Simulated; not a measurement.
LaTiO3, a strained cell with displaced atoms

```yaml
crystal:
  lattice:
    - [3.87247, 0.00015, 0.00020]
    - [0.00015, 3.87203, -0.00001]
    - [0.00020, -0.00001, 3.87236]
  atoms:
    - { symbol: O, position: [0.51365, 0.45384, 0.05837] }
    - { symbol: O, position: [0.00302, 0.54605, 0.51050] }
    - { symbol: O, position: [0.47878, 0.01883, 0.53489] }
    - { symbol: Ti, position: [0.45857, 0.48313, 0.52950] }
    - { symbol: La, position: [0.00716, 0.02703, 0.01298] }
```

Level: PBE, with U_eff = 2.06 eV on Ti d (all-electron-ortho-atomic projectors), collinear spin; 420 eV; 5×5×5 (shifted by 0.5, 0.5, 0.5 steps) mesh; cold occupations (width 0.0424 eV); the program, fixed geometry.

No atom carries over 0.3 μB, and the net moment is 0.25 μB a cell; the state need not be the lowest.

**Question.** Describe some of the short contacts.

**Answer.** O–Ti at 1.78 Å: least valence density 1.09 e/Å³ and ELF 0.24 there. La–O at 2.53 Å: least valence density 0.33 e/Å³ and ELF 0.17 there. Both are smooth PAW fields, read partly inside the augmentation spheres.

**Question.** Is there a gap?

**Answer.** It is a metal, with about 2.4 states/eV a cell as the mean within 0.25 eV of the Fermi level, mostly Ti d (50 %), La f (22 %) and La d (19 %).

**Question.** How is the charge shared?

**Answer.** Bader charges in e: La +1.90, Ti +2.04, O -1.31. In the mean Ti gives up most and O takes most.

**Question.** Is the cell too large or too small?

**Answer.** The pressure is 21.3 GPa (compression positive), so with the atoms held at these fractions the cell would first expand; the forces are large, so a full relaxation may end otherwise. The principal stresses 19.4, 20.2, 24.2 GPa differ, so its shape would change too.

**Question.** Which atom feels the largest force, and which way?

**Answer.** The largest is on Ti4: 4.76 eV/Å, components (3.51, 2.82, 1.52). It makes 132° with the line to a nearest neighbour, O2 at 1.78 Å.

Origin: a strained cell with displaced atoms, so it need not be a known compound. Caveats: the k mesh is coarse if the cell is a metal; atoms or cell far from equilibrium.

Timing: the run behind this (5 atoms in its input) needed 2.9 min on one thread (processor not recorded). The program was a development build.
